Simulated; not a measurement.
# Two-dimensional Ti2NOS, first-principles data

Ti2NOS:
```
CELL_PARAMETERS angstrom
      3.07942     0.00000     0.00000
     -1.53971     2.66686     0.00000
      0.00000     0.00000    36.00000
ATOMIC_POSITIONS crystal
  O  0.00000 0.00000 0.43149
  Ti 0.33333 0.66667 0.45663
  N  0.66667 0.33333 0.49118
  Ti 0.00000 0.00000 0.52476
  S  0.33333 0.66667 0.56851
```
The layer is periodic in x and y and isolated along z.

Method: PBE (plane waves, PAW). Lattice and atoms are relaxed at this level; other levels are named.

Structure:

| Item | Value |
|---|---|
| In-plane lattice | a = 3.079 Å |
| Distance between the outermost nuclei | 4.93 Å |

Electronic structure:

| Item | Result |
|---|---|
| Electronic character | metallic |
| Work function | 5.64 from the upper, 5.62 eV from the lower vacuum level |
| Step of the vacuum level across the layer | 0.02 eV |

Phonons:

| Item | Result |
|---|---|
| Highest zone-centre frequency | 571 cm^-1 |
| Dynamical stability at Γ | no clearly imaginary mode |

Space group P3m1 (Janus MXene-type). The layer was typed in or built on a layer type; whether it exists free-standing was not checked. Symmetry was held in the PBE relaxation. The workflow began spin-polarised and lost its moments. The compound may be a true metal, but semilocal functionals without U, or a wrong spin order, can also close a gap. As this level gives no gap, phonon frequencies hold no LO–TO term and depend on the k-mesh and smearing (Fermi–Dirac, 0.1 eV here).

Potentials: the later of the program's two PAW sets.
